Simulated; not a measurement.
ZrSeO (P4/nmm) from a database of computed structures, relaxed with r2SCAN, was run under altered settings. All numbers are computed, without spin polarisation but where a row says otherwise.

```
Zr Se O
1.0
     3.67327    0.00000    0.00000
     0.00000    3.67327    0.00000
     0.00000    0.00000    6.67999
Zr Se O
2 2 2
Direct
  0.50000 0.00000 0.18373
  0.00000 0.50000 0.81627
  0.50000 0.00000 0.63105
  0.00000 0.50000 0.36895
  0.50000 0.50000 0.00000
  0.00000 0.00000 0.00000
```

The base run's other keys:
```yaml
kpoints:
  mp_grid: { grid: [4, 4, 2] }
hamiltonian:
  xc: hse06
scf:
  occupations: { method: fixed }
  n_extra_bands: 5
```

It takes 22 iterations with 1783 plane waves at 420 eV and 12 k points, and leaves a mean stress of -2.58 GPa. The gap over this mesh is 1.369 eV. It ran on 4 threads of Intel(R) Xeon(R) Processor @ 2.50GHz (Skylake/Cascade Lake), with other jobs on the host.

Outcomes, with energy and stress as changes against the base:
```tsv
setting	outcome	ΔF (meV/atom)	Δ mean stress (GPa)	gap on the mesh (eV)	iterations	wall time
hamiltonian.xc: cam_b3lyp	converged	–	+2.5	4.161	27	95 s
scf.occupations: gaussian 0.05	converged	0.0	0.0	1.369	21	89 s
```
A dash marks a value that wasn't obtained or can't be compared. Stress is positive in compression. The base took 76 s. The base's mesh is coarse for a hybrid, so its own values aren't converged.

- hamiltonian.xc: cam_b3lyp. The mean stress moves by +2.5 GPa and the gap on the mesh by +2.792 eV (to 4.161). It's another functional on the same cell, so totals aren't comparable.

Within 1 meV an atom, 0.1 GPa and 0.005 eV of the base stay: scf.occupations: gaussian 0.05.

Spin-orbit coupling is left out.

The program warns that its thresholds are loose for a hybrid's stress.

The meshes of the hybrids are coarse, so their gaps aren't converged to the digits shown.
